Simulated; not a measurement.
# Calculated with an electronic-structure code: Rb$_{2}$Tl$_{4}$SnHg, settings compared

input.yaml:

```yaml
crystal:
  lattice:
    - [-4.287617, 4.287617, 3.596492]
    - [4.287617, -4.287617, 3.596492]
    - [4.287617, 4.287617, -3.596492]
  atoms:
    - { symbol: Hg, position: [0.0, 0.0, 0.0] }
    - { symbol: Tl, position: [0.4297, 0.4297, 0.3422] }
    - { symbol: Tl, position: [0.5703, 0.9125, 0.0] }
    - { symbol: Tl, position: [0.0875, 0.0875, 0.6578] }
    - { symbol: Tl, position: [0.9125, 0.5703, 0.0] }
    - { symbol: Sn, position: [0.5, 0.5, 0.0] }
    - { symbol: Rb, position: [0.0, 0.5, 0.5] }
    - { symbol: Rb, position: [0.5, 0.0, 0.5] }
  symmetry: { tolerance: 0.0003 }
kpoints:
  mp_grid: { grid: [3, 3, 3], shift: [0, 0, 0] }
magnetization:
  spin_polarized: false
scf:
  occupations: { method: fermi_dirac }
hamiltonian:
  pseudopotentials: { kind: paw }
  xc: pbe
basis:
  ecutwfc: 420
output:
  forces: true
  stress: true
  eigenvalues: true
relax:
  max_steps: 40
  cell: {}
```

Launch command:

```bash
dft run input.yaml --threads 1 --pin off --max-ram 2560MiB --backend cpu --events-out ev --progress --plain --runs-dir out
```

Origin of the cell: a known structure type with other elements, at an estimated volume, so it need not be a known compound.

The smearing width isn't typed, so it takes its default of 0.1 eV.

Output of this run (shortened):

```
Pseudopotentials: kind: paw
Pseudopotential: Hg, paw, valence charge 20, recommended cutoff 420 eV (normal), Hg.paw
Pseudopotential: Tl, paw, valence charge 13, recommended cutoff 420 eV (normal), Tl.paw
Pseudopotential: Sn, paw, valence charge 14, recommended cutoff 420 eV (normal), Sn.paw
Pseudopotential: Rb, paw, valence charge 9, recommended cutoff 420 eV (normal), Rb.paw
Functional definition: PBE
  exchange = pbe_x(kappa = kappa, mu = beta*pi^2/3)
  correlation = pbe_c(beta = beta)
Crystal: 8 atoms, lattice volume = 264.467 Å³
Basis set: ecut = 420 eV, 5137 PW (Γ), exchange–correlation on 96×96×96 points (8 copies of the dense FFT grid, shifted against one another)
Bands: 63, of which v1, the nominal top of the filled ones, is band 52 counted from 1 (51 counted from 0)
Symmetry: 8 space group operations
[… 10 lines left out …]
Initial density: superposition of atomic densities (neutral atoms: chi_scale 0, normalization atom), corrected by the library's trained network
Functional: x = pbe(κ = 0.804, μ = 0.219515), c = pbe(β = 0.066725)
SCF iter   1: F=—  HF=-72146.836912 eV  Δρ=1.48e-3  dr2=1.24e-2  defer=1
SCF iter   2: F=—  HF=-72146.843239 eV  Δρ=8.90e-4  dr2=5.58e-3
SCF iter   3: F=—  HF=-72146.842874 eV  Δρ=4.09e-4  dr2=1.44e-3
SCF iter   4: F=—  HF=-72146.842624 eV  Δρ=1.88e-4  dr2=2.26e-4
SCF iter   5: F=—  HF=-72146.842579 eV  Δρ=6.13e-5  dr2=2.29e-5
SCF iter   6: F=—  HF=-72146.842850 eV  Δρ=2.51e-5  dr2=3.69e-6
SCF iter   7: F=—  HF=-72146.842850 eV  Δρ=9.24e-6  dr2=5.09e-7
SCF iter   8: F=-72146.842850 eV  HF=-72146.842850 eV  Δρ=3.62e-6  dr2=7.04e-8
relax step   1: F+E_penalty+E_count = -72146.842850 eV  Δ(F+E_penalty+E_count) = +0.000e0 eV  max|allowed force component| = 1.242e0 eV/Å  Δτ_max = 0.0000 Å  P = +7.543 GPa  Ω = 264.467 Å³  ( […]
relax step   2: F+E_penalty+E_count = -72148.332756 eV  Δ(F+E_penalty+E_count) = -1.490e0 eV  max|allowed force component| = 2.657e-1 eV/Å  Δτ_max = 0.1786 Å  P = +1.877 GPa  Ω = 291.951 Å³ […]
relax step   3: F+E_penalty+E_count = -72148.491304 eV  Δ(F+E_penalty+E_count) = -1.585e-1 eV  max|allowed force component| = 1.060e-1 eV/Å  Δτ_max = 0.0363 Å  P = +0.722 GPa  Ω = 304.849 Å³ […]
relax step   4: F+E_penalty+E_count = -72148.553715 eV  Δ(F+E_penalty+E_count) = -6.241e-2 eV  max|allowed force component| = 6.485e-3 eV/Å  Δτ_max = 0.0281 Å  P = +0.037 GPa  Ω = 314.348 Å³ […]
relax step   5: F+E_penalty+E_count = -72148.591669 eV  Δ(F+E_penalty+E_count) = -3.795e-2 eV  max|allowed force component| = 4.713e-2 eV/Å  Δτ_max = 0.0111 Å  P = -0.326 GPa  Ω = 318.834 Å³ […]
[… 13 lines left out …]
relax step  19: F+E_penalty+E_count = -72149.291676 eV  Δ(F+E_penalty+E_count) = -1.581e-2 eV  max|allowed force component| = 2.784e-3 eV/Å  Δτ_max = 0.0000 Å  P = +0.123 GPa  Ω = 299.014 Å³  stress off target by 3.72e-1 GPa […]
relax step  20: F+E_penalty+E_count = -72149.294983 eV  Δ(F+E_penalty+E_count) = -3.307e-3 eV  max|allowed force component| = 2.986e-2 eV/Å  Δτ_max = 0.0039 Å  P = -0.124 GPa  Ω = 302.284 Å³ […]
relax step  21: F+E_penalty+E_count = -72149.295461 eV  Δ(F+E_penalty+E_count) = -4.774e-4 eV  max|allowed force component| = 3.270e-2 eV/Å  Δτ_max = 0.0298 Å  P = +0.022 GPa  Ω = 301.326 Å³ […]
relax step  22: F+E_penalty+E_count = -72149.297170 eV  Δ(F+E_penalty+E_count) = -1.709e-3 eV  max|allowed force component| = 1.071e-3 eV/Å  Δτ_max = 0.0146 Å  P = +0.004 GPa  Ω = 300.796 Å³ […]
relax step  23: F+E_penalty+E_count = -72149.297428 eV  Δ(F+E_penalty+E_count) = -2.584e-4 eV  max|allowed force component| = 1.058e-3 eV/Å  Δτ_max = 0.0000 Å  P = +0.004 GPa  Ω = 300.796 Å³  stress off target by 7.48e-3 GPa […]
SCF 23 converged in 6 iterations: F = -72149.297428 eV  dr2 = 6.58e-11
basis re-selected at this cell: Δ(F+E_penalty+E_count) = -2.584e-4 eV, ΔP = -0.001 GPa vs the last step (what re-selecting the basis moved, of the pressure what is left beyond the Pulay corre […]
SCF converged after 6 iterations
Free energy (F): -72149.297428 eV
Harris-Foulkes:  -72149.297428 eV  (|F-HF|=2.91e-11)
Internal energy: -72149.113571 eV  (E = F + TS)
E sigma→0 (E₀):  -72149.205500 eV
Entropy (-TS):   -0.183857 eV (-22.982 meV/atom)
Fermi energy:    7.008273 eV
--- Per-component energies (eV) ---
  E_band       = -937.280269
  E_kinetic    = 2507.155342
  E_local      = -10295.538405  (includes V_loc(G=0)·N_el)
  E_nonlocal   = 1654.316116
  E_hartree    = 4177.773526
  E_xc         = -1784.762453
  E_vxc        = -1197.265923  (∫ρ·V_xc dr)
  E_paw        = -59972.629993  (= ΣΔE_a)
  E_vpaw       = -1961.495357  (= ΣTr[D̂ρ^β])
  E_aug_tail   = 0.001057  (compensation charges beyond the density's cutoff)
  E_ewald      = -8435.428762
  E_smearing   = -0.183857  (= −TS)
  Σ components = -72149.297428   (vs F -72149.297428, Δ=0.00e0)
--- Forces (eV/Å), atoms counted from 1 ---
  atom   1  Hg    -0.000000     0.000000     0.000000
  atom   2  Tl     0.001058     0.001058    -0.000699
  atom   3  Tl     0.001058    -0.001058     0.000699
  atom   4  Tl    -0.001058    -0.001058    -0.000699
  atom   5  Tl    -0.001058     0.001058     0.000699
  atom   6  Sn     0.000000     0.000000     0.000000
  atom   7  Rb     0.000000     0.000000     0.000000
  atom   8  Rb    -0.000000     0.000000    -0.000000
  max |Σ_I F_I| component: 8.76e-17 eV/Å
--- Stress (GPa, compression-positive) ---
        0.007476       0.000000       0.000000
        0.000000       0.007476      -0.000000
        0.000000      -0.000000      -0.004248
  P = ⅓ Tr σ = 0.0036 GPa (0.036 kbar)
--- Relaxed structure (20 steps of the walk, 20 accepted, 3 SCFs on fresh bases) ---
  F+E_penalty+E_count = -72149.297428 eV   max|allowed force component| = 1.058e-3 eV/Å   (the final SCF, on the basis selected at the relaxed cell)
  cell:  # Å, volume = 300.7957 Å³
    - [-3.753084, 3.753084, 5.338693]
    - [3.753084, -3.753084, 5.338693]
    - [3.753084, 3.753084, -5.338693]
  atoms:
    - { symbol: Hg, position: [-2.234e-19, 1.179e-19, 3.919e-19] }
    - { symbol: Tl, position: [0.423390, 0.423390, 0.332759] }
    - { symbol: Tl, position: [0.576610, 0.909369, 0.0] }
    - { symbol: Tl, position: [0.090631, 0.090631, 0.667241] }
    - { symbol: Tl, position: [0.909369, 0.576610, 0.0] }
    - { symbol: Sn, position: [0.5, 0.5, 3.919e-19] }
    - { symbol: Rb, position: [-2.234e-19, 0.5, 0.5] }
    - { symbol: Rb, position: [0.5, 1.179e-19, 0.5] }
```

The same input was run again with these changes:

1. `kpoints.mp_grid.shift` [0, 0, 0] → [0.5, 0.5, 0.5]; `scf.mixing.algorithm` default → msr1; `scf.mixing.beta` default → 0.7; `scf.algorithm` default → density_mixing
2. `scf.eigensolver.kind` default → davidson; `basis.ecutwfc` 420 → "400 eV"; `magnetization` { spin_polarized: false } → { spin_polarized: true } (starts: small); typed moments: Hg1 0.2, Tl2 0.2, Tl3 0.2, Tl4 0.2, Tl5 0.2, Sn6 0.2, Rb7 0.2, Rb8 0.2
3. `basis.ecutrho_ratio` default → 8; `scf.eigensolver.kind` default → davidson; `basis.precision` default → f64; `hamiltonian.pseudopotentials` { kind: paw } → { kind: nc, accuracy: standard }

```tsv
run	end	SCF iterations	volume (Å³/atom)	max force component (eV/Å)	moment (μB)	ΔE(σ→0) (meV/atom)
base	converged	153	37.60	0.001	–	0
1	converged	162	38.39	0.001	–	18.88
2	cut by time	138	–	–	–	–
3	cut by time	203	–	–	–	–
```

Energies are compared only where functional, datasets, charge and starting cell are the same.


Caveats of the base run: no spin-orbit coupling, though heavy elements are present; the k mesh is coarse if the cell is a metal; the relaxation held the start's symmetry, so the end may be a saddle point.

The base run ran for 5.4 min on 1 thread of Arm Neoverse V1 (shared host), peak memory 0.55 GiB, from the program's own first density.
